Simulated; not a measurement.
Below is a relaxed structure of TaNbN2. The cell was found from a structure generator's guess, not taken from experiment.

Method: DFT PBE, scalar-relativistic, plane waves, PAW. Cutoff 420 eV, Γ-centred mesh, Gaussian smearing, no spin polarisation.

```cif
data_structure
_symmetry_space_group_name_H-M 'P 1'
_symmetry_Int_Tables_number 1
_cell_length_a 2.9688
_cell_length_b 2.9688
_cell_length_c 11.3578
_cell_angle_alpha 90.000
_cell_angle_beta 90.000
_cell_angle_gamma 120.000
_cell_volume 86.69
loop_
_atom_site_label
_atom_site_type_symbol
_atom_site_fract_x
_atom_site_fract_y
_atom_site_fract_z
_atom_site_occupancy
Ta1 Ta 0.33333 0.66667 0.24145 1
Ta2 Ta 0.66667 0.33333 0.74145 1
Nb1 Nb 0.33333 0.66667 0.98863 1
Nb2 Nb 0.66667 0.33333 0.48863 1
N1 N 0.00000 0.00000 0.61595 1
N2 N 0.00000 0.00000 0.11595 1
N3 N 0.00000 0.00000 0.86438 1
N4 N 0.00000 0.00000 0.36438 1
```

Formation energies are uncorrected and refer to the elements' standard structures at the same level (N₂ as a molecule).

Task: What space group does it have?

Result: P6_3mc (No. 186). Conventional cell: a = 2.969 Å, c = 11.358 Å. Around Ta lie 6 N at 2.21–2.23 Å, 1 Nb at 2.87 Å, 6 Ta at 2.97 Å and 3 Nb at 3.29 Å; Nb is surrounded by 6 N at 2.22–2.24 Å, 1 Ta at 2.87 Å, 6 Nb at 2.97 Å and 3 Ta at 3.29 Å; N on its first site is surrounded by 3 Ta at 2.23 Å and 3 Nb at 2.24 Å; N on its second site is surrounded by 3 Ta at 2.21 Å and 3 Nb at 2.22 Å.

Task: How far does it lie from the elements in energy?

Result: −1.12 eV/atom.

Task: Is it a metal?

Result: Yes, bands cross the Fermi level on the 12×12×4 mesh.

The last run used a 12×12×4 mesh (in the run's order of axes) for its 8-atom cell and Gaussian smearing of 0.10 eV. Spin–orbit coupling, which can matter for Ta, is left out. A later test with randomly moved atoms came back to the same energy, though modes that don't fit the test's cell weren't probed. Another cell of the same search, in P31m, lies 39 meV/atom lower, so this cell isn't the stable form at this level.

Wall times, where recorded: PBE single point (2 runs, 8 atoms), 8.3 to 8.4 s each; PBE cell relaxation (3 runs, 8 to 12 atoms), 26 to 93 s each. They ran on one thread of Intel Xeon 6975P-C (Granite Rapids). Launch command: `dft run input.yaml --threads 1 --pin off --max-ram 2560MiB --backend cpu --events-out ev --progress --plain --runs-dir out`. The times give a sense of scale, and aren't a controlled comparison. The hosts were shared with other jobs. The program was a development build.
